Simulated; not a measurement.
ZrSiO₄:
```xyz
12
Lattice="-3.3386 3.3386 3.0118 3.3386 -3.3386 3.0118 3.3386 3.3386 -3.0118" Properties=species:S:1:pos:R:3 pbc="T T T"
Zr     0.0000     3.3386     1.5059
Zr     0.0000     0.0000     0.0000
Si     3.3386     0.0000     1.5059
Si     0.0000     0.0000     3.0118
O      3.3386     2.1115    -1.0862
O      4.5657     0.0000     0.4197
O      0.0000     1.2271     1.9256
O      2.1115     0.0000     0.4197
O      3.3386     1.2271     2.5921
O      1.2271     0.0000     4.0980
O      3.3386    -1.2271     2.5921
O      2.1115     3.3386     1.0862
```

PBE (plane waves, PAW) gives a gap of 4.59 eV without spin–orbit coupling, maximum on the Γ–Z line, 16 % of the way from Γ, minimum off the standard path, at k = (0.188, 0.365, 0.219) in fractions of the reciprocal vectors.

Question: What happens when spin–orbit coupling is switched on?

Answer: The gap stays essentially unchanged, to 4.59 eV; maximum on the Γ–Z line, 16 % of the way from Γ, minimum off the standard path, at k = (0.188, 0.365, 0.224) in fractions of the reciprocal vectors.

Question: Give the electron effective mass with spin–orbit coupling.

Answer: 1.6, 4.0, 11 mₑ (principal values).

Question: Give the hole effective mass with spin–orbit coupling.

Answer: 1.8, 1.8, 6.9 mₑ (principal values).

Space group I4_1/amd. The cell was relaxed with PBE under the symmetry of its start. No spin polarisation was allowed.

Potentials: the later of the program's two PAW sets.
